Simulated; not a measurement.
# RaB in the WC-type structure

Computed with an electronic-structure code (plane waves, PAW, 600 eV cutoff): PBEsol, scalar-relativistic, no spin polarisation, 8×8×8 k-mesh, Gaussian smearing of 0.05 eV. The datasets are the program's generated set soft_2.

```
Ra B
1.0
     4.28094    0.00000    0.00000
    -2.14047    3.70741    0.00000
     0.00000    0.00000    3.68071
Ra B
1 1
Direct
  0.00000 0.00000 0.00000
  0.66667 0.33333 0.50000
```

The structure was built from a prototype; whether the compound forms in it isn't claimed.

The cell is relaxed to zero pressure at this level.

The cell has space group P-6m2 (read at 0.01 Å). In it the stress is -0.02, -0.02, 0.05, 0.00, 0.00, 0.00 GPa and the largest force component 0.000 eV/Å. Each change below starts from this cell, without further relaxation. Stress is in GPa, positive in compression, in the order xx, yy, zz, yz, xz, xy; energies are counted from the cell above and are free energies with the smearing's entropy, which match forces and stress in a metal.

What happens when atom 2 (B) is moved by 0.08 Å along z?

The energy changes by 9.3 meV per cell, and the force on it along the shift is -0.232 eV/Å (−F/u = 2.89 eV/Å²). Stress: 0.05, 0.05, 0.05, 0.00, 0.00, 0.00.
```tsv
atom	Fx (eV/Å)	Fy	Fz
Ra1	0.000	0.000	0.232
B2	0.000	0.000	-0.232
```
In a harmonic crystal the energy would rise by −½F·u = ½ × 2.89 × 0.08² eV = 9.3 meV, which matches.

What stress follows from an engineering strain of -1 % in zz, atoms carried along?

0.10, 0.10, 0.68, 0.00, 0.00, 0.00 GPa; the energy changes by 1.3 meV per cell.
The change of the stress over the strain gives a clamped-atom stiffness of about 64 GPa for this component, a secant value that lies under the elastic constant in tension and over it in compression, by several per cent for each per cent of strain.
In a harmonic crystal the energy would rise by V(½Cε² − σ₀ε), with σ₀ the stress of the unstrained cell, = 1.3 meV, which matches.

These numbers lack spin–orbit coupling. The cell is a metal with an odd number of electrons, and spin polarisation wasn't tried.

Time and hardware: 3 timed runs behind this (PBEsol single point; inputs of 2 atoms) needed 12 to 22 s of wall time each, on 4 threads of Arm Neoverse N1. Launch command: `dft run input.yaml --threads 4 --pin off --max-ram 4096MiB --backend cpu --events-out ev --progress --plain --runs-dir out`. The hosts were shared, and the program was a development build.
